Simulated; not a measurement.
# From a trial cell to the properties of FrBr (CsCl-type structure)

Level of theory: DFT, r²SCAN, scalar-relativistic, no spin polarisation; plane waves to 600 eV with PAW datasets, Γ-centred 6×6×6 mesh, 0.05 eV Gaussian smearing. The datasets are the program's generated set soft_2.

The structure was built from a prototype; whether the compound forms in it isn't claimed.

Starting cell:

```yaml
crystal:
  lattice:
    - [4.68974, 0.00000, 0.00000]
    - [0.00000, 4.68974, 0.00000]
    - [0.00000, 0.00000, 4.68974]
  atoms:
    - { symbol: Fr, position: [0.00000, 0.00000, 0.00000] }
    - { symbol: Br, position: [0.50000, 0.50000, 0.50000] }
```

The first steps of the search for zero pressure:

```
run  level  k-mesh        kind  V (Å³/atom)  P (GPa)  gap on the mesh (eV)
  1    PBE   4×4×4  fixed cell        51.57     -1.2                  3.37
  2    PBE   4×4×4  fixed cell        51.17     -1.1                  3.39
```

Problem. At which volume does r²SCAN reach zero pressure?

Solution. 42.83 Å³/atom, about 17.0 % under the start.

The steps that followed:

```
run   level  k-mesh        kind  V (Å³/atom)  P (GPa)  E − E(final) (meV/atom)  gap on the mesh (eV)
  3     PBE   4×4×4  fixed cell        48.61     -0.8                        –                  3.51
  4     PBE   4×4×4  fixed cell        46.18     -0.3                        –                  3.64
  5  r²SCAN   6×6×6  fixed cell        46.18     -0.9                     10.4                  4.34
  6  r²SCAN   6×6×6  fixed cell        45.90     -0.9                      8.8                  4.36
  7  r²SCAN   6×6×6  fixed cell        43.60     -0.3                      0.6                  4.52
  8  r²SCAN   6×6×6  fixed cell        42.83      0.0                      0.0                  4.58
```

The cell is relaxed to zero pressure at this level.

The final structure (symmetry read at 0.01 Å). It takes space group Pm-3m (No. 221, cubic). Conventional cell: a = 4.408 Å, b = 4.408 Å, c = 4.408 Å, α = 90.00°, β = 90.00°, γ = 90.00°. Fr (site symmetry m-3m) has 8 Br at 3.82 Å as nearest neighbours. Around Br (site symmetry m-3m) lie 8 Fr at 3.82 Å. (Neighbours are counted to 15 % beyond the shortest distance.)

- At the final geometry the gap, band path included, is 4.58 eV.
- The equation of state gives B0 = 15.1 GPa and B0′ = 5.3.
- The elastic tensor is positive definite (smallest eigenvalue 8.1 GPa).
- Against the elements' standard states, run alike and uncorrected, the formation energy is -1.97 eV/atom.
- The runs in the table took roughly 0.7 core-minutes.

**What lies behind the numbers.**

Formal charges Fr⁺, Br⁻ balance and leave closed shells on every ion, so a band insulator is expected, and the gap is 4.58 eV.

Bader charges against formal ones: Fr +0.84 (+1), Br −0.84 (−1). The cations give up 84 % of the formal charge; Bader charges stay under formal ones because the anions' density reaches into the cations' basins, though a share this high marks a strongly ionic bond.

Kohn–Sham gaps of semilocal functionals lie under measured ones, often by a third or more. Spin–orbit coupling, which matters for such heavy elements, is left out.
